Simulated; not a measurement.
Input for the program (plane-wave DFT, PAW):

```yaml
crystal:
  lattice:
    - [-1.9986132275, 1.9986132275, 3.9028610522]
    - [1.9986132275, -1.9986132275, 3.9028610522]
    - [1.9986132275, 1.9986132275, -3.9028610522]
  atoms:
    - { symbol: Si, position: [0.0, 0.0, 0.0] }
    - { symbol: Rh, position: [0.75, 0.25, 0.5] }
    - { symbol: Rh, position: [0.25, 0.75, 0.5] }
    - { symbol: Rh, position: [0.5, 0.5, 0.0] }
basis:
  ecutwfc: 420
kpoints:
  mp_grid: { grid: [16, 16, 16] }
hamiltonian:
  xc: pbesol
scf:
  occupations: { method: gaussian, width: 0.1 }
output:
  forces: true
  stress: true
  eigenvalues: true
```

It can be run as
```bash
dft run input.yaml --threads 1 --pin off --backend cpu --events-out ev --progress --plain --runs-dir out  # memory cap (--max-ram) not shown
```

These are results of an electronic-structure code, DFT PBEsol, scalar-relativistic, plane waves, PAW, not measurements.

From the run's log, abridged (final results; tables in files aren't shown):

```
SCF 1 converged in 6 iterations: F = -19638.224623 eV  dr2 = 8.79e-8
SCF converged after 6 iterations
Free energy (F): -19638.224623 eV
Harris-Foulkes:  -19638.224623 eV  (|F-HF|=5.06e-8)
Internal energy: -19638.192130 eV  (E = F + TS)
E sigma→0 (E₀):  -19638.208376 eV
Entropy (-TS):   -0.032493 eV (-8.123 meV/atom)
Fermi energy:    16.565710 eV
--- Per-component energies (eV) ---
  E_band       = -482.987427
  E_kinetic    = 1751.091720
  E_local      = -6120.918207  (includes V_loc(G=0)·N_el)
  E_nonlocal   = 1095.740921
  E_hartree    = 2242.444752
  E_xc         = -711.306776
  E_vxc        = -873.883948  (∫ρ·V_xc dr)
  E_paw        = -11071.624212  (= ΣΔE_a)
  E_vpaw       = -819.905555  (= ΣTr[D̂ρ^β])
  E_aug_tail   = 0.002564  (compensation charges beyond the density's cutoff)
  E_ewald      = -6824.483051
  E_core_change = 0.860160  (= ΣΔE_core)
  E_smearing   = -0.032493  (= −TS)
--- Forces (eV/Å), atoms counted from 1 ---
  atom   1  Si     0.00000000     0.00000000     0.00000000
  atom   2  Rh     0.00000000     0.00000000     0.00000000
  atom   3  Rh     0.00000000     0.00000000     0.00000000
  atom   4  Rh     0.00000000     0.00000000     0.00000000
--- Stress (GPa, compression-positive) ---
      -29.269027       0.000000       0.000000
        0.000000     -29.269027       0.000000
        0.000000       0.000000     -32.563660
  P = ⅓ Tr σ = -30.3672 GPa (-303.672 kbar)
--- Band table (eV; the first three rows and the last of 349) ---
  k-point 0: bands = ["-61.7537", "-61.6817", "-61.6627", "-29.8035", "-29.6976", "-29.6976", "-29.6617", "-29.6617", "-29.5805", "-29.4763", "-29.4610", "-29.4610", "6.6648", "11.7118", "11.8594", "12.2500", "12.5137", "12.5137", "13.5865", "13.6834", "13.6834", "15.1061", "15.6333", "15.6758", "15.9509", "15.9509", "16.3714", "16.8070", "17.3222", "18.6473", "19.7883", "19.7883", "22.8687"]
  k-point 1: bands = ["-61.7530", "-61.6817", "-61.6634", "-29.8041", "-29.6961", "-29.6890", "-29.6689", "-29.6622", "-29.5742", "-29.4773", "-29.4698", "-29.4603", "6.7361", "11.7692", "11.9123", "12.1532", "12.5219", "12.5540", "13.6026", "13.6525", "13.6838", "15.1236", "15.5235", "15.5992", "15.6884", "15.9088", "16.2999", "17.2321", "17.3135", "18.4279", "19.7196", "20.2307", "22.3759"]
  k-point 2: bands = ["-61.7508", "-61.6817", "-61.6656", "-29.8064", "-29.6909", "-29.6855", "-29.6643", "-29.6636", "-29.5599", "-29.4948", "-29.4805", "-29.4587", "6.9433", "11.8065", "11.9632", "12.0658", "12.6307", "12.6719", "13.5500", "13.6509", "13.6880", "14.9163", "15.1660", "15.5252", "15.7062", "15.7304", "16.1086", "17.0555", "18.1470", "18.1613", "19.4695", "21.1109", "21.4009"]
  k-point 348: bands = ["-61.7333", "-61.7021", "-61.6628", "-29.7754", "-29.7754", "-29.6596", "-29.6282", "-29.5755", "-29.5569", "-29.5569", "-29.4873", "-29.4873", "7.8665", "10.6302", "11.8279", "12.2132", "12.2924", "12.2924", "12.7529", "14.4016", "14.5566", "14.8177", "14.8177", "15.5870", "16.3500", "16.4190", "16.4190", "16.6393", "16.6393", "16.8639", "17.3190", "21.2014", "23.0510"]
```

The calculation finished and met its thresholds.

Run time: the PBEsol single point behind this (4 atoms in its input) took 26 s of wall time on one thread (processor not recorded). The program was a development build.
